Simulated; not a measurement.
Data:

ZnS:
```
ZnS
1.0
    0.00000     2.67827     2.67827
    2.67827     0.00000     2.67827
    2.67827     2.67827     0.00000
S Zn
1 1
Direct
  0.75000   0.75000   0.75000
  0.00000   0.00000   0.00000
```

This is the PBEsol-relaxed structure.

Task: All from the unnamed program at the PBEsol level (PAW), unless another level is named. Predict the magnitude of the largest static χ(2) component.

Result: 24 pm/V.

Task: Predict the electronic dielectric constant ε∞ (DFPT).

Result: 6.09.

Space group F-43m (zinc blende). The PBEsol relaxation kept the symmetry of its start.

Potentials: the later of the program's two PAW sets.
